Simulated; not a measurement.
KNbO₃:
Space group P4mm (No. 99); a = b = 3.969 Å, c = 4.067 Å, α = β = γ = 90.00°

```
atom  site  symmetry       x       y       z
----  ----  --------  ------  ------  ------
Nb      1b       4mm  0.5000  0.5000  0.4485
K       1a       4mm  0.0000  0.0000  0.9336
O       1b       4mm  0.5000  0.5000  0.9058
O       2c      2mm.  0.0000  0.5000  0.4090
```

Relaxed at zero pressure with PBEsol (plane waves, PAW).

Q: The volume is raised by 9 % and shape and atoms relax at that volume. What pressure results, and how do the axes share the change?

A: -4.0 GPa; a -0.5 %, b -0.5 %, c 10.2 %; the energy rises by 24 meV/atom.

Q: Give the new structure.

A: 
Space group P4mm (No. 99); a = 3.9478 Å, b = 3.9478 Å, c = 4.4812 Å, α = 90.00°, β = 90.00°, γ = 90.00°

```tsv
atom	site	symmetry	x	y	z
Nb	1b	4mm	0.5000	0.5000	0.4700
K	1a	4mm	0.0000	0.0000	0.9603
O	1b	4mm	0.5000	0.5000	0.8718
O	2c	2mm.	0.0000	0.5000	0.4020
```

The phase is kept; no other phase was compared at this pressure.

This is a known high-temperature phase of the composition, computed here at zero pressure and temperature. The cell was relaxed with PBEsol under the symmetry of its start; whether a distortion lowers the energy is not shown. The run is not spin-polarised.

Potentials: the later of the program's two PAW sets.
